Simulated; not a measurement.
**fluorite-structured RaBr₂**

Method: PBEsol, scalar-relativistic; no spin polarisation; PAW, 600 eV, Γ-centred 6×6×6 mesh, 0.05 eV Gaussian smearing; PAW files: the program's generated set soft_2.

Space group Fm-3m (No. 225). a = 7.774 Å, b = 7.774 Å, c = 7.774 Å, α = 90.00°, β = 90.00°, γ = 90.00°
| atom | site | symmetry | x | y | z |
| --- | --- | --- | --- | --- | --- |
| Ra | 4a | m-3m | 0.0000 | 0.0000 | 0.0000 |
| Br | 8c | -43m | 0.2500 | 0.7500 | 0.7500 |

The structure was built from a prototype; whether the compound forms in it isn't claimed.

The cell above was scaled in volume, its shape and atoms being fixed by the lattice's symmetry. Energies are counted from the cell above.

The cell is relaxed to zero pressure at this level.

| V (Å³/atom) | ΔE (meV/atom) | P (GPa) | gap on the mesh (eV) |
| --- | --- | --- | --- |
| 37.59 | 5.7 | 1.20 | 4.40 |
| 38.37 | 1.4 | 0.57 | 4.33 |
| 39.16 | 0.0 | 0.01 | 4.28 |
| 39.94 | 1.2 | -0.49 | 4.22 |
| 40.72 | 4.7 | -0.94 | 4.16 |

(1) What do the points give for the equilibrium volume, the bulk modulus and its pressure derivative (third-order Birch–Murnaghan)?

Answer:

(1) V0 = 39.17 Å³/atom, B0 = 26 GPa, B0′ = 4.7.

B0·V0 = 26.4 GPa × 39.17 Å³ = 6.45 eV/atom sets the scale: near the minimum ΔE ≈ ½ B0 V0 x², with x = V/V0 − 1, and a pressure of 0.26 GPa squeezes the volume by about 1 %. At the ends of the curve: x = −4.0 % predicts 5.2 meV/atom and the run gives 5.7; x = +4.0 % predicts 5.1 meV/atom and the run gives 4.7. The lopsidedness is anharmonic: atoms resist being pushed together more than being pulled apart.

Semilocal functionals underestimate band gaps, commonly by a third or more. Spin–orbit coupling, which matters for such heavy elements, is left out.

Timing: 5 of the runs behind this (PBEsol single point; inputs of 3 atoms) needed 1.1 to 4.9 s of wall time each (median 1.2 s), on 4 threads of Arm Neoverse V2. Launch command: `dft run input.yaml --threads 4 --pin off --max-ram 4096MiB --backend cpu --events-out ev --progress --plain --runs-dir out`. The hosts were shared with other jobs. The program was a development build.
